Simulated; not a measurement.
Relaxed CsICl₂ (space group R-3m):

```yaml
crystal:
  lattice:
    - [6.01180, 3.47092, 8.01199]
    - [-3.00590, 1.73546, 4.00600]
    - [0.00000, -3.47092, 4.00600]
  atoms:
    - { symbol: Cs, position: [0.00000, 0.00000, 0.00000] }
    - { symbol: Cs, position: [0.50000, 0.00000, 0.00000] }
    - { symbol: I, position: [0.25000, 0.50000, 0.50000] }
    - { symbol: I, position: [0.75000, 0.50000, 0.50000] }
    - { symbol: Cl, position: [0.35506, 0.71013, 0.71013] }
    - { symbol: Cl, position: [0.85506, 0.71013, 0.71013] }
    - { symbol: Cl, position: [0.14494, 0.28987, 0.28987] }
    - { symbol: Cl, position: [0.64494, 0.28987, 0.28987] }
```

The atoms are displaced by Q × the pattern below (from a DFPT mode at L = (0.5, 0.0, 0.0), largest move 1; Q in Å), at fixed cell. (q is in reciprocal vectors of the primitive cell; the cell shown is doubled to hold the pattern.)

```
atom       x       y       z
----  ------  ------  ------
I3    -0.016  -0.009   0.535
I4     0.016   0.009  -0.535
Cl5   -0.073  -0.042  -0.996
Cl6    0.073   0.042   0.996
Cl7   -0.073  -0.042  -0.996
Cl8    0.073   0.042   0.996
```

Atoms not listed stay in place.

Calculation: LDA (plane waves to 420 eV, PAW, scalar-relativistic). k mesh 4×7×7 (Γ-centred), Fermi-Dirac smearing 0.05 eV. The energy includes the smearing's −TS. CsICl2 was relaxed with its symmetry unable to fall. Spin-orbit coupling is left out, though I is heavy. ΔE is measured from the undisplaced structure.

| Q (Å) | ΔE (meV/cell) |
|---|---|
| -0.280 | 2506 |
| -0.187 | 943 |
| -0.093 | 213 |
| 0.000 | 0 |
| 0.093 | 213 |
| 0.187 | 943 |
| 0.280 | 2506 |

Problem. Which DFPT wavenumber at L = (0.5, 0.0, 0.0) belongs to this mode?
A. 91 cm⁻¹
B. 41 cm⁻¹
C. 133 cm⁻¹
D. 245 cm⁻¹

Solution. D, 245 cm⁻¹. The curvature of the scan gives 245 cm⁻¹

(A displaced cell: forces are minus the slopes of the energy, force constants its curvatures, and phonons follow from these.)
